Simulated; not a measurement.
## Which arrangement of a defect in diamond Si is lowest?

Calculated with an electronic-structure code (density functional theory, PAW, plane waves); no spin–orbit coupling unless a column names it. Supercell Si62Sc2, charge 0, a = 10.866 Å, b = 10.866 Å, c = 10.866 Å, α = 90.00°, β = 90.00°, γ = 90.00°, the single k point (¼, ¼, ¼) without its symmetry partners. All starts hold the same atoms, so total energies compare directly. Each was relaxed with PBEsol in a fixed cell; other functionals are single points on PBEsol atoms.

Starts (places in fractions of the cell):
- start 1: Sc started on a Si site and Sc started on a Si site, 2.35 Å apart on the ideal sites at (0.500, 0.500, 0.500; 0.625, 0.625, 0.625)
- start 2: Sc started on a Si site and Sc started on a Si site, 4.50 Å apart on the ideal sites at (0.500, 0.500, 0.500; 0.125, 0.625, 0.625)
- start 3: Sc started on a Si site and Sc started on a Si site, 9.41 Å apart on the ideal sites at (0.500, 0.500, 0.500; 0.000, 0.000, 0.000)
- start 4: Sc started on a Si site and Sc started on a Si site, 3.84 Å apart on the ideal sites at (0.500, 0.500, 0.500; 0.250, 0.250, 0.500)

Task: Which start is likely to end lowest, and by about how much?

Result: PBEsol: start 4, by 1.24 eV over the next; r²SCAN: start 4, by 1.42 eV over the next; HSE06: start 4, by 1.54 eV over the next of those run.

| start | PBEsol energy above the lowest (eV) | r²SCAN energy above the lowest (eV) | HSE06 energy above the lowest (eV) | moment (μB; PBEsol, HSE06) | nearest atoms at the end (Å) |
| --- | --- | --- | --- | --- | --- |
| start 1 | 1.24 | 1.42 | 1.54 | 0 (no spin) | Si 2.67, Sc 2.70, Si 2.89, Si 2.89 |
| start 2 | 2.03 | 2.17 | – | 0 (no spin) | Si 2.59, Si 2.62, Si 2.76, Si 2.79 |
| start 3 | 2.44 | 2.52 | – | 0 (no spin) | Si 2.52, Si 2.53, Si 2.53, Si 2.91 |
| start 4 | 0.00 | 0.00 | 0.00 | 0 (no spin) | Si 2.69, Si 2.74, Si 2.75, Si 2.75 |

The functionals agree on the lowest. By HSE06 the Boltzmann weight of the second against the lowest is about 2e-08 at 1000 K, before site counts and vibrations. In start 1, start 4 an atom moved over 1.2 Å, so the end is another structure than the start's name says.

Nearest atoms count from the first placed atom, else from the first vacant site. Each end is a point of small forces, not tested as a minimum, and a lower structure may exist that no start reached.

Wall-clock times with 64 atoms in the input: r2SCAN single point (4 runs), 9.2 to 52 s each; HSE06 single point (2 runs), 34 to 44 s each; PBEsol relaxation (4 runs), 28 s to 2.4 min each. They ran on one NVIDIA H100 GPU, with 2 threads of AMD EPYC 7R13. Launch command of the longest: `dft run in.yaml --threads 2 --pin off --max-ram 30400MiB --runs-dir r --events-out ev --progress --plain --backend cuda --devices 0, --max-vram 18GiB`. This isn't a like-for-like benchmark. The hosts were shared, so the times are rough. The program was a development build.
